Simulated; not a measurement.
KBr (rock salt, Fm-3m) at seven volumes, plane-wave PAW LDA, scaled uniformly. One row is withheld.

| V (Å³/atom) | P (GPa) | gap on the k-mesh (eV) |
|---|---|---|
| 29.423 | 2.42 | 4.62 |
| 30.393 | ? | ? |
| 31.363 | 0.67 | 4.41 |
| 32.333 | 0.00 | 4.32 |
| 33.303 | -0.56 | 4.24 |
| 34.273 | -1.02 | 4.16 |
| 35.243 | -1.41 | 4.08 |

Problem. Fit the shown pressures and predict the withheld one.

Solution. P = (3/2)B₀(x^(7/2) − x^(5/2))[1 + (3/4)(B′ − 4)(x − 1)] with x = (V₀/V)^(2/3). Least squares on the six rows gives V₀ = 32.334 Å³/atom, B₀ = 20.3 GPa, B′ = 4.98. At V = 30.393, x = 1.0421 and P = 1.47 GPa. The run itself gave 1.46 GPa.

Problem. Do the same for the gap.

Solution. A parabola in y = ln(V/V₀) gives E_g = 4.32 + (-2.9)y + (2)y² eV; at y = -0.0619 that is 4.51 eV. The run gave 4.51 eV.

The LDA relaxation kept the symmetry of its start; phonons on a q-mesh show no instability. Spin–orbit coupling is left out wherever it is not named.

Potentials: the later of the program's two PAW sets.
